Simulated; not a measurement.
Relaxed-ion elastic tensor of MoPd (CsCl type, space group No. 221) in GPa (Voigt order), the unnamed program at the r²SCAN level (PAW); density 10.86 g/cm³, 15.48 Å³ per atom.

```tsv
	1	2	3	4	5	6
1	66.6	311	311	0.0	0.0	0.0
2	311	66.6	311	0.0	0.0	0.0
3	311	311	66.6	0.0	0.0	0.0
4	0.0	0.0	0.0	95.8	0.0	0.0
5	0.0	0.0	0.0	0.0	95.8	0.0
6	0.0	0.0	0.0	0.0	0.0	95.8
```

Question: Is the crystal mechanically stable?

Answer: No: the smallest eigenvalue of C is -244 GPa.

Space group Pm-3m (CsCl type). The start of the workflow was typed in or built on a structure type; neither database checked (COD, Materials Project) lists it. Whether it is the stable phase at ambient conditions was not checked. The cell was relaxed with r²SCAN under the symmetry of its start. At this level the phase is mechanically unstable. The run is not spin-polarised. Its formation energy is positive at this level. As this level gives no gap, shear constants depend on the k-mesh and smearing (Fermi–Dirac, 0.1 eV here).

Potentials: the earlier of the program's two PAW sets. The files were generated under PBE; for other functionals the program regenerates the frozen cores, and for LDA and PBEsol the local potential too.
